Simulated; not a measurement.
Data:

Relaxed SiO2 (space group Fd-3m):

```
SiO2
1.0
    0.00000     3.70063     3.70063
    3.70063     0.00000     3.70063
    3.70063     3.70063     0.00000
Si O
2 4
Cartesian
  5.55095   5.55095   5.55095
  3.70063   3.70063   3.70063
  2.77548   2.77548   4.62579
  2.77548   4.62579   2.77548
  4.62579   4.62579   4.62579
  4.62579   2.77548   2.77548
```

In each cell atom 5 (O, nearest neighbour Si at 1.602 Å; its periodic images, 5.2 Å or more away, move with it) moves by s·(0.000, 0.000, 1.000) (along Cartesian z), the rest being held.

The numbers are results of r2SCAN (plane waves to 500 eV, PAW, scalar-relativistic), not measurements. k mesh 6×6×6 (Γ-centred), Fermi-Dirac smearing 0.05 eV. Energies are smeared free energies. SiO2 was relaxed with its symmetry unable to fall. This is a high-temperature form of SiO2. ΔE is measured from the undisplaced structure.

The scan covers s from -0.480 to 0.480 Å in 11 points.

Question: Is this a single well or a double well?

Answer: A single well with its minimum at or next to zero displacement.

Question: Is the energy the same for equal positive and negative displacements?

Answer: Even: the same for both signs. With its periodic images moving along, the atom's site symmetry in this cell is -3m.

Question: What force acts on the atom along the line at s = -0.480 Å?

Answer: 10.2 eV/Å.

Question: What is the force constant k = d²E/ds² of this move at s = 0?

Answer: 25.2 eV/Å².

(For displaced atoms, the force is minus the slope of the energy, and its curvature is a force constant, which sets phonon frequencies.)
